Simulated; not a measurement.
## Bi2Se3 and a variant

Base: a structure deposited in the COD, ions relaxed with PBE at fixed cell.

```yaml
crystal:
  lattice:
    - [1.96496, 1.13447, 9.14266]
    - [-1.96496, 1.13447, 9.14266]
    - [0.00000, -2.26894, 9.14266]
  atoms:
    - { symbol: Bi, position: [0.59732, 0.59732, 0.59732] }
    - { symbol: Bi, position: [0.40268, 0.40268, 0.40268] }
    - { symbol: Se, position: [0.79544, 0.79544, 0.79544] }
    - { symbol: Se, position: [0.20456, 0.20456, 0.20456] }
    - { symbol: Se, position: [0.00000, 0.00000, 0.00000] }
```

Atom numbers follow the list; atoms alike are taken as one site, whose name carries the number of the first.

Method: Kohn–Sham DFT, PBE, plane waves and PAW, scalar-relativistic, 420 eV cutoff, Γ-centred 14×14×14 k-points, Fermi–Dirac smearing 0.05 eV.

Gradients in 10²¹ V/m²:

```tsv
site	atoms	V_zz base	η base	V_zz variant	η variant
Bi	1, 2	2.53	0.00	2.85	0.00
Se3	3, 4	4.21	0.00	4.81	0.00
Se5	5	9.43	0.00	10.87	0.00
```

**Question.** Which change was made?
A. volume scaled by 0.98, ions relaxed
B. z compressed by 1 %, ions relaxed
C. volume scaled by 1.06, ions relaxed
D. z stretched by 3 %, ions relaxed

**Answer.** D. The largest change of V_zz is on Se5, from 9.43 to 10.87. In per cent, |V_zz| changes by +12 on Bi, +14 to +15 on Se (all sites that start above 2).

With no gap above 0.1 eV, as in a metal, the gradients can converge slowly in k. Spin–orbit coupling is left out, which by the program's warning shifts gradients at and beside heavy atoms such as Bi by some per cent, and by up to a factor of two. Semilocal functionals make gaps too small and can close them, so the real compound need not be a metal.
For the base: At this cell the PBE pressure is 12 GPa, so with PBE the cell would grow if it were relaxed. The entry's cell may itself be off.
For the variant: At this changed cell the PBE pressure is 10 GPa.

Time and hardware: 5 timed runs behind this (inputs of 5 atoms) took 2.2 to 3.6 min of wall time each (median 2.8 min), on one thread of Intel Xeon 6975P-C (Granite Rapids). Launch command: `dft run input.yaml --threads 1 --pin off --max-ram 3072MiB --backend cpu --events-out ev --progress --plain --runs-dir out`. The hosts were shared, so the times are rough. The program was a development build.
